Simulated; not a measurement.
Zr:
```xyz
3
Lattice="4.9714 0.0000 0.0000 -2.4857 4.3054 0.0000 0.0000 0.0000 3.1121" Properties=species:S:1:pos:R:3 pbc="T T T"
Zr     0.0000     0.0000     0.0000
Zr     2.4857     1.4351     1.5561
Zr     0.0000     2.8703     1.5561
```

Relaxed with PBEsol. Special points in fractions of this cell's reciprocal vectors: Γ (0.000, 0.000, 0.000); M (0.500, 0.000, 0.000); K (0.333, 0.333, 0.000); A (0.000, 0.000, 0.500); L (0.500, 0.000, 0.500); H (0.333, 0.333, 0.500).

### Question
List the band energies nearest the Fermi level at these points for the unnamed program at the PBEsol with spin–orbit coupling level (PAW).

### Answer
In eV from the Fermi level; about four levels below and three above (degenerate sets whole), none deeper than 8.9 eV; points with the same levels are listed once.

```tsv
k	below	above
Γ	-0.43 -0.43 -0.22 -0.22	0.82 0.82 1.57 1.57
M	-0.56 -0.56 -0.06 -0.06	0.68 0.68 1.06 1.06
K	-0.55 -0.55 -0.12 -0.12	0.20 0.20 0.64 0.64
A	-1.99 -1.99 -1.39 -1.39	1.13 1.13 1.23 1.23
L	-0.88 -0.88 -0.52 -0.52	0.23 0.23 0.90 0.90
H	-1.13 -1.13 -1.10 -1.10	0.46 0.46 0.53 0.53
```

Space group P6/mmm. This is a known high-pressure phase of the composition, computed here at zero pressure and temperature. The PBEsol relaxation kept the symmetry of its start; of distortions, only those at the zone centre were tested. No spin polarisation was allowed.

Potentials: the earlier of the program's two PAW sets. The files were generated under PBE; for other functionals the program regenerates the frozen cores, and for LDA and PBEsol the local potential too.
